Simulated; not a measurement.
In PBEsol in a plane-wave PAW code, CaO in the tetragonal phase (P4/nmm; Ca on 2c, O on 2a) relaxes to a = 4.149 Å, c = 3.207 Å. Its formation energy from the elements is -2.65 eV/atom, with no fitted shifts.

The Kohn–Sham gap is 3.28 eV (indirect). The valence maximum lies on the M–Γ line, 59 % of the way from M and the conduction minimum at Γ. HSE06 on the same cell gives 4.80 eV. Electrons at the band edge weigh 0.44 mₑ (isotropic).

The bulk modulus is 31.0 GPa. Perturbation theory gives ε∞ = 4.33 (xx = yy), 3.71 (zz). Letting the ions move raises it to ε0 = 14.5 (xx = yy), 10.9 (zz). Born charges are Ca +2.35, O -2.35 e. The phonon dispersion is unstable, down to 162i cm⁻¹. Without the LO–TO term the highest mode at Γ lies at 434 cm⁻¹.

The start of the workflow was typed in or built on a structure type; neither database checked (COD, Materials Project) lists it. It is not the phase usual at ambient conditions (space group No. 225). The cell was relaxed with PBEsol under the symmetry of its start. The volume moved by -18 % from the start of the relaxation. The references are the lowest solids computed at this level, not always the standard phases (solids in place of the gases).

Potentials: the earlier of the program's two PAW sets. The files were generated under PBE; for other functionals the program regenerates the frozen cores, and for LDA and PBEsol the local potential too.
